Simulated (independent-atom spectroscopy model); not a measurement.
# X-ray reflectivity of GaAs / Au / InP

Model calculation of the specular X-ray reflectivity by Parratt recursion with Névot-Croce roughness and Henke factors; no beam divergence or background; θ is the grazing angle of incidence, not 2θ. Photon energy 17479.3 eV; layers from the top.

```csv
layer,density (g/cm³),thickness (nm),roughness of its top (nm)
GaAs,5.3,2.24,0.26
Au,17.59,18.7,0.36
InP,4.81,substrate,0.74
```

(θ (°), log₁₀ R): (0.070, -0.02), (0.090, -0.03), (0.110, -0.04), (0.130, -0.05), (0.150, -0.07), (0.170, -0.09), (0.190, -0.11), (0.210, -0.15), (0.230, -0.24), (0.250, -0.47), (0.270, -0.98), (0.290, -1.03), (0.310, -1.47), (0.330, -2.06), (0.350, -1.73), (0.370, -1.85), (0.390, -2.50), (0.410, -3.22), (0.430, -2.53), (0.450, -2.47), (0.470, -2.77), (0.490, -3.63), (0.510, -3.97), (0.530, -3.15), (0.550, -2.97), (0.570, -3.11), (0.590, -3.60), (0.610, -3.96), (0.630, -3.37), (0.650, -3.16), (0.670, -3.24), (0.690, -3.55), (0.710, -3.71), (0.730, -3.45), (0.750, -3.32), (0.770, -3.40), (0.790, -3.62), (0.810, -3.72), (0.830, -3.60), (0.850, -3.54), (0.870, -3.62), (0.890, -3.79), (0.910, -3.88), (0.930, -3.83), (0.950, -3.82), (0.970, -3.91), (0.990, -4.05), (1.010, -4.15), (1.030, -4.16), (1.050, -4.18)

The reflectivity stays below one half from 0.25° on. Away from its ends the grid shows 7 minima deeper than 0.02 in log₁₀ R, and log₁₀ R is -4.2 at 1.05°.
